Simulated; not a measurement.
Ag2O:
```cif
data_Ag4O2
_chemical_formula_sum 'Ag4 O2'
_space_group_name_H-M_alt 'Pn-3m :1'
_space_group_IT_number 224
_space_group_name_Hall 'P 4n 2 3 -1n'
_cell_length_a 4.75658
_cell_length_b 4.75658
_cell_length_c 4.75658
_cell_angle_alpha 90.000
_cell_angle_beta 90.000
_cell_angle_gamma 90.000
loop_
_atom_site_label
_atom_site_type_symbol
_atom_site_symmetry_multiplicity
_atom_site_Wyckoff_symbol
_atom_site_fract_x
_atom_site_fract_y
_atom_site_fract_z
_atom_site_occupancy
Ag1 Ag 4 c 0.75000 0.75000 0.75000 1
O1 O 2 a 0.00000 0.00000 0.00000 1
```

Relaxed with r²SCAN.

### Question
Which orbitals make up the states near the band edges at the r²SCAN level (PAW)?

### Answer
Top 1 eV of the valence band: Ag 4d 52 %, O 2p 32 %, Ag 5s 15 %. Bottom 1 eV of the conduction band: Ag 5s 36 %, Ag 4d 33 %, O 2s 17 %, O 2p 12 %. Projections are on Löwdin-orthogonalised atomic valence shells; empty p or d shells of many metals are not among them.

### Question
Tabulate the density of states.

### Answer
States/eV per cell of 6 atoms, in 0.25 eV bins, energy from the valence-band maximum.

| E (eV) | total | Ag 4d | O 2p | Ag 5s |
|---|---|---|---|---|
| -6.95 | 0.00 | 0.00 | 0.00 | 0.00 |
| -6.70 | 3.04 | 1.39 | 1.50 | 0.14 |
| -6.45 | 13.91 | 6.02 | 7.13 | 0.71 |
| -6.20 | 2.34 | 1.02 | 1.21 | 0.07 |
| -5.95 | 3.97 | 1.65 | 2.13 | 0.09 |
| -5.70 | 2.26 | 0.96 | 1.21 | 0.03 |
| -5.45 | 3.27 | 1.39 | 1.76 | 0.04 |
| -5.20 | 5.85 | 2.80 | 2.93 | 0.03 |
| -4.95 | 8.03 | 3.83 | 4.05 | 0.03 |
| -4.70 | 3.93 | 1.89 | 1.95 | 0.03 |
| -4.45 | 1.45 | 0.80 | 0.53 | 0.09 |
| -4.20 | 3.18 | 2.51 | 0.14 | 0.51 |
| -3.95 | 17.74 | 15.72 | 0.30 | 1.67 |
| -3.70 | 17.75 | 16.30 | 0.88 | 0.51 |
| -3.45 | 22.54 | 21.74 | 0.35 | 0.36 |
| -3.20 | 22.93 | 22.42 | 0.17 | 0.27 |
| -2.95 | 27.27 | 26.85 | 0.27 | 0.08 |
| -2.70 | 2.89 | 2.44 | 0.34 | 0.09 |
| -2.45 | 5.54 | 3.81 | 1.22 | 0.40 |
| -2.20 | 5.98 | 3.66 | 1.72 | 0.49 |
| -1.95 | 5.02 | 2.81 | 1.68 | 0.43 |
| -1.70 | 5.53 | 2.89 | 2.10 | 0.42 |
| -1.45 | 4.34 | 2.31 | 1.26 | 0.67 |
| -1.20 | 2.35 | 1.18 | 0.65 | 0.48 |
| -0.95 | 3.24 | 1.72 | 0.97 | 0.49 |
| -0.70 | 7.60 | 3.91 | 2.34 | 1.27 |
| -0.45 | 4.49 | 2.31 | 1.50 | 0.64 |
| -0.20 | 1.45 | 0.73 | 0.50 | 0.20 |
| 0.05 | 0.10 | 0.05 | 0.04 | 0.01 |
| 0.30 | 0.03 | 0.01 | 0.00 | 0.01 |
| 0.55 | 0.16 | 0.06 | 0.01 | 0.06 |
| 0.80 | 0.26 | 0.09 | 0.03 | 0.09 |
| 1.05 | 0.36 | 0.11 | 0.05 | 0.13 |
| 1.30 | 0.48 | 0.14 | 0.09 | 0.18 |
| 1.55 | 0.64 | 0.17 | 0.13 | 0.25 |
| 1.80 | 0.85 | 0.20 | 0.18 | 0.34 |
| 2.05 | 1.43 | 0.30 | 0.31 | 0.61 |
| 2.30 | 2.75 | 0.39 | 0.40 | 1.36 |
| 2.55 | 1.04 | 0.09 | 0.11 | 0.46 |
| 2.80 | 2.28 | 0.29 | 0.39 | 0.95 |
| 3.05 | 2.77 | 0.30 | 0.45 | 0.99 |
| 3.30 | 3.63 | 0.30 | 0.52 | 0.99 |
| 3.55 | 1.63 | 0.12 | 0.23 | 0.34 |
| 3.80 | 2.65 | 0.19 | 0.39 | 0.55 |
| 4.05 | 2.40 | 0.19 | 0.40 | 0.64 |
| 4.30 | 1.47 | 0.08 | 0.17 | 0.40 |
| 4.55 | 1.67 | 0.08 | 0.16 | 0.51 |
| 4.80 | 1.01 | 0.05 | 0.10 | 0.35 |
| 5.05 | 1.02 | 0.04 | 0.08 | 0.35 |

The r²SCAN relaxation kept the symmetry of its start; of distortions, only those at the zone centre were tested. No spin polarisation was allowed. Spin–orbit coupling is left out wherever it is not named.

Potentials: the later of the program's two PAW sets.
